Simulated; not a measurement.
Task: Name crystals whose computed values (DFT-PBEsol with PAW potentials) fall in these windows: Θ_D (K) 320 to 440; G_Hill (GPa) 33 to 48.

Result: 

```tsv
crystal	Θ_D (K)	G_Hill (GPa)
CdSiP2, chalcopyrite	382	40.4
ZnCu2GeS4, I-42m (Zn on 2a, Cu on 4d, Ge on 2b, S on 8i)	359	36.1
ZnO, wurtzite	392	40.4
GaAs, wurtzite	331	42.6
ZnS, zinc blende	357	34.7
```
Others may fit too.

Not the usual ambient phase: GaAs, wurtzite. Standing as an ambient phase not checked: ZnCu2GeS4, I-42m (Zn on 2a, Cu on 4d, Ge on 2b, S on 8i). All cells were relaxed under the symmetry of their starts (and spin orders); stability against distortions was not tested throughout. Rows with no word on spin ran without spin polarisation. Scalar-relativistic: spin–orbit coupling is off unless named, which matters more the heavier the elements.

Potentials: the later of the program's two PAW sets.
